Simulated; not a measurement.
Total density of states per atom from plane-wave PAW PBE, in 0.25 eV bins, energy from the Fermi level:

(E (eV), states/eV/atom): (-7.85, 0.54); (-7.60, 0.28); (-7.35, 0.19); (-7.10, 0.16); (-6.85, 0.15); (-6.60, 0.25); (-6.35, 0.29); (-6.10, 0.05); (-5.85, 0.05); (-5.60, 0.10); (-5.35, 0.20); (-5.10, 0.36); (-4.85, 0.56); (-4.60, 0.41); (-4.35, 0.77); (-4.10, 0.54); (-3.85, 0.44); (-3.60, 0.66); (-3.35, 0.61); (-3.10, 0.64); (-2.85, 0.59); (-2.60, 0.69); (-2.35, 0.37); (-2.10, 0.93); (-1.85, 1.02); (-1.60, 1.13); (-1.35, 0.71); (-1.10, 0.26); (-0.85, 0.18); (-0.60, 0.23); (-0.35, 0.14); (-0.10, 0.20); (0.15, 0.24); (0.40, 0.38); (0.65, 0.37); (0.90, 0.10); (1.15, 0.10); (1.40, 0.76); (1.65, 1.09); (1.90, 1.01); (2.15, 0.55); (2.40, 0.84); (2.65, 0.83); (2.90, 0.85); (3.15, 0.93); (3.40, 0.48); (3.65, 0.36); (3.90, 0.36); (4.15, 0.63); (4.40, 0.72); (4.65, 0.90)

Question: Pick the material that matches.
(A) ScN4Si2, MA2Z4 (octahedral core, outer Z over the far inner Z)-type layer
(B) ScP4Si2, MA2Z4 (octahedral core, outer Z over the far inner Z)-type layer
(C) NbN4Si2, MA2Z4 (prismatic core, outer Z over the empty site)-type layer
(D) TiP4Si2, MA2Z4 (octahedral core, outer Z over the far inner Z)-type layer

Answer: D, TiP4Si2, MA2Z4 (octahedral core, outer Z over the far inner Z)-type layer

Space group P-3m1 (MA2Z4 (octahedral core, outer Z over the far inner Z)-type). The layer was typed in or built on a layer type; whether it exists free-standing was not checked. Symmetry was held in the PBE relaxation; whether a distortion lowers the energy is not shown. The run is not spin-polarised.

Potentials: the later of the program's two PAW sets.
